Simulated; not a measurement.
BaHfO₃:
```cif
data_BaHfO3
_chemical_formula_sum 'Ba1 Hf1 O3'
_space_group_name_H-M_alt 'P 1'
_space_group_IT_number 1
_cell_length_a 4.15809
_cell_length_b 4.15809
_cell_length_c 4.15809
_cell_angle_alpha 90.000
_cell_angle_beta 90.000
_cell_angle_gamma 90.000
loop_
_space_group_symop_operation_xyz
  'x, y, z'
loop_
_atom_site_label
_atom_site_type_symbol
_atom_site_fract_x
_atom_site_fract_y
_atom_site_fract_z
_atom_site_occupancy
Ba1 Ba 0.00000 0.00000 0.00000 1
Hf1 Hf 0.50000 0.50000 0.50000 1
O1 O 0.00000 0.50000 0.50000 1
O2 O 0.50000 0.50000 0.00000 1
O3 O 0.50000 0.00000 0.50000 1
```

Relaxed with PBEsol. 

Task: HSE06 on this cell (PAW) gives a gap of 5.21 eV. What does PBEsol give?

Result: 3.59 eV.

Cost on shared cores: the PBEsol run (SCF on a 7×7×7 mesh, then bands and DOS) very roughly 30 core-seconds, the HSE06 run (SCF on 4×4×4, then a few points) around 2.4 core-minutes (rough); the tasks are unlike.

Space group Pm-3m (cubic perovskite). The PBEsol relaxation kept the symmetry of its start. The run is not spin-polarised. Spin–orbit coupling is left out wherever it is not named.

Potentials: the earlier of the program's two PAW sets. The files were generated under PBE; for other functionals the program regenerates the frozen cores, and for LDA and PBEsol the local potential too.

The program is a plane-wave DFT code.
